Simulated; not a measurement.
Input and command of a plane-wave DFT calculation:

```yaml
crystal:
  lattice:
    - [0.0, 3.849017, 3.849017]
    - [3.849017, 0.0, 3.849017]
    - [3.849017, 3.849017, 0.0]
  atoms:
    - { symbol: Sn, position: [0.0, 0.0, 0.0] }
    - { symbol: Sn, position: [0.5, 0.5, 0.5] }
    - { symbol: Sn, position: [0.75, 0.75, 0.75] }
    - { symbol: Bi, position: [0.25, 0.25, 0.25] }
basis:
  ecutwfc: 500
kpoints:
  mp_grid: { grid: [10, 10, 10] }
hamiltonian:
  xc: r2scan
scf:
  occupations: { method: gaussian, width: 0.1 }
  max_iter: 64
output:
  forces: true
  stress: true
  eigenvalues: true
```

```bash
dft run input.yaml --threads 1 --pin off --max-ram 2560MiB --backend cpu --events-out ev --progress --plain --runs-dir out
```

Processor: Intel(R) Xeon(R) Processor @ 2.50GHz (Skylake/Cascade Lake), 1 thread, on a host shared with other jobs.

**Question.** How long does it run, and how much memory does it take?

**Answer.** About 46 s on 1 thread of Intel(R) Xeon(R) Processor @ 2.50GHz (Skylake/Cascade Lake), on a shared host, peak memory 0.76 GiB. It solves 35 bands at 47 k points (the mesh reduced by symmetry) with about 2891 plane waves, in 7 SCF iterations.
